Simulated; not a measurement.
InP:
```cif
data_In2P2
_chemical_formula_sum 'In2 P2'
_space_group_name_H-M_alt 'P63mc'
_space_group_IT_number 186
_space_group_name_Hall 'P 6c -2c'
_cell_length_a 4.20660
_cell_length_b 4.20660
_cell_length_c 6.90240
_cell_angle_alpha 90.000
_cell_angle_beta 90.000
_cell_angle_gamma 120.000
loop_
_atom_site_label
_atom_site_type_symbol
_atom_site_symmetry_multiplicity
_atom_site_Wyckoff_symbol
_atom_site_fract_x
_atom_site_fract_y
_atom_site_fract_z
_atom_site_occupancy
In1 In 2 b 0.33333 0.66667 0.00014 1
P1 P 2 b 0.33333 0.66667 0.37486 1
```

Relaxed with PBE.

Task: Which orbitals make up the states near the band edges in PBE (plane waves, PAW)?

Result: Top 1 eV of the valence band: P 3p 81 %, In 5p 16 %. Bottom 1 eV of the conduction band: In 5s 38 %, P 3s 25 %, P 3p 23 %, In 5p 12 %. Projections are on Löwdin-orthogonalised atomic valence shells; empty p or d shells of many metals are not among them.

Task: Tabulate the density of states.

Result: States/eV per cell of 4 atoms, in 0.25 eV bins, energy from the valence-band maximum.

```
E (eV)  total  P 3p  In 5p  In 5s
------  -----  ----  -----  -----
-7.85    0.00  0.00   0.00   0.00
-7.60    0.00  0.00   0.00   0.00
-7.35    0.00  0.00   0.00   0.00
-7.10    0.00  0.00   0.00   0.00
-6.85    0.00  0.00   0.00   0.00
-6.60    0.00  0.00   0.00   0.00
-6.35    0.00  0.00   0.00   0.00
-6.10    0.00  0.00   0.00   0.00
-5.85    0.00  0.00   0.00   0.00
-5.60    1.67  0.77   0.09   0.77
-5.35    4.13  1.90   0.25   1.84
-5.10    2.12  0.98   0.16   0.84
-4.85    1.88  0.87   0.14   0.70
-4.60    1.38  0.64   0.10   0.48
-4.35    0.97  0.45   0.07   0.31
-4.10    0.77  0.36   0.06   0.23
-3.85    0.62  0.30   0.05   0.18
-3.60    0.62  0.30   0.08   0.14
-3.35    1.30  0.71   0.38   0.13
-3.10    2.19  1.25   0.70   0.15
-2.85    1.78  1.04   0.53   0.12
-2.60    2.56  1.56   0.78   0.12
-2.35    2.65  1.69   0.78   0.10
-2.10    3.15  2.10   0.88   0.09
-1.85    3.56  2.43   0.93   0.09
-1.60    4.16  2.96   1.03   0.08
-1.35    4.58  3.38   1.04   0.06
-1.10    3.37  2.57   0.69   0.04
-0.85    2.11  1.67   0.38   0.02
-0.60    1.36  1.12   0.21   0.01
-0.35    0.81  0.69   0.10   0.00
-0.10    0.24  0.22   0.02   0.00
0.15     0.00  0.00   0.00   0.00
0.40     0.00  0.00   0.00   0.00
0.65     0.00  0.00   0.00   0.00
0.90     0.01  0.00   0.00   0.00
1.15     0.03  0.01   0.00   0.01
1.40     0.10  0.03   0.01   0.04
1.65     0.47  0.09   0.12   0.14
1.90     1.73  0.34   0.51   0.48
2.15     2.94  0.64   0.83   0.82
2.40     3.71  0.89   1.00   1.01
2.65     3.07  0.85   0.76   0.85
2.90     2.09  0.64   0.57   0.50
3.15     1.27  0.43   0.30   0.33
3.40     0.67  0.21   0.19   0.14
3.65     2.91  0.68   1.30   0.34
3.90     5.08  1.20   2.34   0.54
4.15     2.31  0.51   1.16   0.18
4.40     3.72  0.83   1.92   0.28
4.65     2.55  0.50   1.42   0.13
4.90     2.81  0.50   1.58   0.09
```

Space group P6_3mc (wurtzite). The workflow started from a Materials Project entry (that database holds measured and hypothetical structures alike); the Crystallography Open Database copy checked does not list it. It is not the phase usual at ambient conditions (space group No. 216). Symmetry was held in the PBE relaxation; its stability against distortions is not shown here. Scalar-relativistic: spin–orbit coupling is off unless named, which matters more the heavier the elements.

Potentials: the later of the program's two PAW sets.
